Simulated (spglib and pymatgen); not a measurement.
Space group P-3m1 (No. 164); a = 3.8814 Å, b = 3.8814 Å, c = 6.4235 Å, α = 90.00°, β = 90.00°, γ = 120.00°

```csv
atom,site,symmetry,x,y,z
Ti,1a,-3m.,0.0000,0.0000,0.0000
Br,2d,3m.,0.3333,0.6667,0.2349
```

### Question
What layers does a cut along (100) meet, and what is the surface unit cell?

### Answer
Surface mesh 3.881 Å × 6.424 Å, angle 90.0°, area 24.93 Å². The stacking repeats (up to a lateral shift) every 3.361 Å. Layers (atoms within 0.1 Å grouped), per mesh:

| layer | height (Å) | atoms | gap to next (Å) |
|---|---|---|---|
| 1 | 0.00 | Br | 1.12 |
| 2 | 1.12 | Ti | 1.12 |
| 3 | 2.24 | Br | 1.12 |

Coordinates from mp-27785 of the Materials Project (computed, not measured). Worked out with spglib and pymatgen to 0.01 Å.
